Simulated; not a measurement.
Task: Each is relaxed and computed with r²SCAN in a plane-wave PAW code. Which is the only one with a gap?
(A) TiSi2, Fddd (Ti on 8b, Si on 16f)
(B) Ti2AlC, P6_3/mmc (Ti on 4f, Al on 2d, C on 2a)
(C) Mo2C, Pbcn (Mo on 8d, C on 4c)
(D) TiO2, Pbcn (Ti on 4c, O on 8d)

Result: D, TiO2, Pbcn (Ti on 4c, O on 8d). TiO2: gap 3.05 eV (indirect); Mo2C: metal; TiSi2: metal; Ti2AlC: metal. Not the usual ambient phase: TiO2, Pbcn (Ti on 4c, O on 8d). Standing as an ambient phase not checked: Mo2C, Pbcn (Mo on 8d, C on 4c); Ti2AlC, P6_3/mmc (Ti on 4f, Al on 2d, C on 2a). All cells were relaxed under the symmetry of their starts (and spin orders); stability against distortions was not tested throughout. Rows with no word on spin ran without spin polarisation. Spin–orbit coupling is left out wherever it is not named.

Potentials: the earlier of the program's two PAW sets. The files were generated under PBE; for other functionals the program regenerates the frozen cores, and for LDA and PBEsol the local potential too.
